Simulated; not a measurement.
TlPPbS₄ — ³³S NMR of the central transition

Cell: a measured structure from the Crystallography Open Database (COD), ions relaxed with PBE at fixed cell.

Space group Pnma (No. 62); a = 12.0976, b = 6.5816, c = 8.8093 Å.

```
site  Wyckoff  site symmetry       x       y       z
  Tl       4c            .m.  0.3945  0.7500  0.6285
   P       4c            .m.  0.3451  0.2500  0.8739
  Pb       4c            .m.  0.6333  0.2500  0.8955
 S13       4c            .m.  0.4497  0.2500  0.6900
 S17       4c            .m.  0.4311  0.2500  0.0760
 S21       8d              1  0.2436  0.0002  0.8638
```

One atom of each set is listed.

All values are calculated (DFT, r2SCAN, plane waves and PAW, scalar-relativistic, 500 eV cutoff, Γ-centred 3×4×3 k-points, Fermi–Dirac smearing 0.02 eV), not measured.

³³S has I = 3/2 and Q = -69.40 mb (Pyykkö 2018); at 23.5 T its Larmor frequency is ν₀ = 76.9 MHz. Only the quadrupole interaction is simulated: positions count from each site's isotropic chemical shift, and shift anisotropy, dipolar and J coupling are left out.

Question: Simulate the second-order pattern (static powder, Gaussian broadening 50 kHz) of site S21 (1 P at 2.05 Å; also 2 Pb at 3.07–3.11 Å, 2 Tl at 3.22–3.31 Å).

Answer: The calculation gives C_Q = -27.2 MHz and η = 0.29, so ν_Q = 13.6 MHz and the centre of gravity lies at -3217 ppm (-247 kHz).

```csv
offset (kHz),height
-1129.1,0
-1072.1,3
-1015.1,34
-958.0,48
-901.0,51
-844.0,54
-786.9,58
-729.9,63
-672.9,71
-615.9,88
-558.8,99
-501.8,78
-444.8,68
-387.7,63
-330.7,59
-273.7,57
-216.6,56
-159.6,55
-102.6,54
-45.5,55
11.5,50
68.5,44
125.6,47
182.6,51
239.6,57
296.7,70
353.7,100
410.7,75
467.8,52
524.8,34
581.8,3
638.9,0
```

At S21 V_zz points along its bond to P (within 1°).

With ν_Q/ν₀ up to 0.19, terms beyond second order are no longer negligible.

The largest force is 0.3 eV/Å, so the atoms aren't at the calculated equilibrium and relaxing them would move these values.

Timing: the run behind this (28 atoms in its input) needed 4.6 min on one thread of Arm Neoverse V2. The command was `dft run input.yaml --threads 1 --pin off --max-ram 3072MiB --backend cpu --events-out ev --progress --plain --runs-dir out`. The host was shared, and the program was a development build.
